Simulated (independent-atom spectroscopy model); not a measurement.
Calculated thin-foil intensities (RBEB ionisation, xraylib yields and rates) for an ideal detector. Only a fixed set of main lines is modelled (Kα, Kβ; from Sc Lℓ, Lη, Lα, Lβ1-4,6,15, Lγ1-3; from Gd Mα and Mβ, which are rough), and Siegbahn partners within 80 eV are merged at their weighted mean. Lines under 0.5 % are left out. Conditions: 200 keV beam, spectrum up to 10 keV.

Q: Every element of the compound shows at least one peak. Which elements are present, and in what ratio?

```
energy (keV)  relative intensity
       0.525                52.1
       0.615                 2.0
       0.628                0.54
       0.704                18.9
       0.718                 5.4
       0.792                 1.1
       1.120                 4.7
       1.155                 1.8
       1.282               100.0
       1.317                42.3
       1.384                 5.9
       2.253                 3.1
       2.382                0.91
       2.558                82.2
       2.683                29.7
       2.755                 6.8
       2.763                0.56
       2.836                 4.5
       2.965                 1.7
       3.181                 1.1
       4.453                 3.8
       4.929                 1.2
       5.031                96.3
       5.489                42.5
       5.497                 6.4
       5.593                 9.7
       5.660                0.87
       5.851                15.8
       6.327                 7.1
       6.400                25.8
       6.610                 3.8
       7.058                 3.5
```

In this model the signal per atom, relative to the largest, is 0.476 for the peak at 0.525, 0.941 for the peak at 6.400, 0.912 for the peak at 1.282, 1.00 for the peak at 2.558, 0.878 for the peak at 5.031.

A: Pr₄FeAs₄Ru₃O₄. Assignments: 0.525 O Kα1,2, 0.615 Fe Lℓ, 0.628 Fe Lη, 0.704 Fe Lα1,2, 0.718 Fe Lβ1, 0.792 Fe Lβ3,4, 1.120 As Lℓ, 1.155 As Lη, 1.282 As Lα1,2, 1.317 As Lβ1, 1.384 As Lβ3,4, 2.253 Ru Lℓ, 2.382 Ru Lη, 2.558 Ru Lα1,2, 2.683 Ru Lβ1, 2.755 Ru Lβ3,4, 2.763 Ru Lβ6, 2.836 Ru Lβ2,15, 2.965 Ru Lγ1, 3.181 Ru Lγ2,3, 4.453 Pr Lℓ, 4.929 Pr Lη, 5.031 Pr Lα1,2, 5.489 Pr Lβ1, 5.497 Pr Lβ4, 5.593 Pr Lβ3, 5.660 Pr Lβ6, 5.851 Pr Lβ2,15, 6.327 Pr Lγ1, 6.400 Fe Kα1,2, 6.610 Pr Lγ2,3, 7.058 Fe Kβ1,3. Intensity over signal per atom gives O 52.1/0.476 ≈ 110, Fe 25.8/0.941 ≈ 27, As 100.0/0.912 ≈ 110, Ru 82.2/1.00 ≈ 82, Pr 96.3/0.878 ≈ 110, in the ratio 4 : 1 : 4 : 3 : 4.
